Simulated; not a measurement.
TiP (CsCl type), relaxed with r²SCAN (plane waves, PAW): a = b = c = 3.0730 Å, α = β = γ = 90.00°.

```
Property              Value
--------------------  -----
ΔH_f (eV/atom)        -0.74
B₀ by P(V) fit (GPa)    145
```

Question: The same phase is relaxed and computed with PBE in the same code. What are the cell and these values now?

Answer: a = 3.076 Å, b = 3.076 Å, c = 3.076 Å, α = 90.00°, β = 90.00°, γ = 90.00°.

ΔH_f (eV/atom): -0.74
B₀ by P(V) fit (GPa): 139

Constructed cells (a structure type filled with these elements, in neither database checked): TiP, CsCl type. Unstable at this level: TiP, CsCl type with r²SCAN. All cells were relaxed under the symmetry of their starts (and spin orders); stability against distortions was not tested throughout. Rows with no word on spin ran without spin polarisation.

Potentials: the earlier of the program's two PAW sets.

The program is a plane-wave DFT code.

Formation energies count from the lowest solids of the elements computed at the same level, not from gases.
